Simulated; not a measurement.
Crystals of one structure type (rock salt), relaxed and computed with PBEsol in a plane-wave PAW code.

```tsv
crystal	a (Å)	ΔH_f (eV/atom)	B₀ by P(V) fit (GPa)	highest Γ mode, no LO–TO term (cm⁻¹)
ZrN	4.553	-1.92	268	499
ZrMo	5.422	1.01	126	236
ZrRu	5.287	0.10	154	170
ZrAg	5.584	0.46	103	156
ZrTa	5.575	1.18	105	206
ZrIr	[?]	[?]	[?]	[?]
```

**Question.** Complete the blanks.

**Answer.** 
- ZrIr, a (Å): 5.363
- ZrIr, ΔH_f (eV/atom): -0.43
- ZrIr, B₀ by P(V) fit (GPa): 170
- ZrIr, highest Γ mode, no LO–TO term (cm⁻¹): 158

Typed or built starts, not in the databases checked: ZrMo, rock salt; ZrRu, rock salt; ZrAg, rock salt; ZrTa, rock salt; ZrIr, rock salt. Unstable at this level: ZrMo, rock salt; ZrRu, rock salt; ZrAg, rock salt; ZrTa, rock salt. All cells were relaxed under the symmetry of their starts (and spin orders); stability against distortions was not tested throughout. Named crystals with no word on spin ran without spin polarisation. Scalar-relativistic: spin–orbit coupling is off unless named, which matters more the heavier the elements.

Potentials: the earlier of the program's two PAW sets. The files were generated under PBE; for other functionals the program regenerates the frozen cores, and for LDA and PBEsol the local potential too.

Formation energies count from the lowest solids of the elements computed at the same level, not from gases.
